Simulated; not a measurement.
AlN:
```yaml
crystal:
  lattice:
    - [0.00000, 2.02263, 2.02263]
    - [2.02263, 0.00000, 2.02263]
    - [2.02263, 2.02263, 0.00000]
  atoms:
    - { symbol: Al, position: [0.50000, 0.50000, 0.50000] }
    - { symbol: N, position: [0.00000, 0.00000, 0.00000] }
```

Relaxed with PBEsol. Plane-wave PAW PBEsol gives a gap of 4.55 eV.

Question: What gap does HSE06 give on the same cell (PAW)?

Answer: 6.02 eV, 1.48 eV more. The hybrid was solved on a coarser mesh and at special points; its gap is the smallest among all of these.

```csv
k,v1 PBEsol,c1 PBEsol,v1 HSE06,c1 HSE06
Γ,0.00,5.63,___,___
X,-2.82,4.55,-3.04,6.02
L,-1.09,6.04,___,___
W,-3.94,8.05,___,___
K,-2.31,5.76,___,___
```

Question: Top valence (v1) and lowest conduction level (c1) in eV from each method's valence maximum (which need not be a listed point): supply the withheld HSE06 values.

Answer: 
- Γ, v1 HSE06: 0.00
- Γ, c1 HSE06: 7.18
- L, v1 HSE06: -1.18
- L, c1 HSE06: 7.53
- K, v1 HSE06: -2.50
- K, c1 HSE06: 7.27
- W, v1 HSE06: -4.17
- W, c1 HSE06: 9.73

Cost on shared cores: the PBEsol run (SCF on a 12×12×12 mesh, then bands and DOS) about 4 core-seconds (a rough figure), the HSE06 run (SCF on 9×9×9, then a few points) about 70 core-seconds (a rough figure); the tasks are unlike.

Space group Fm-3m (rock salt). This is a known high-pressure phase of the composition, computed here at zero pressure and temperature. The cell was relaxed with PBEsol under the symmetry of its start; phonons on a q-mesh show no instability.

Potentials: the later of the program's two PAW sets.
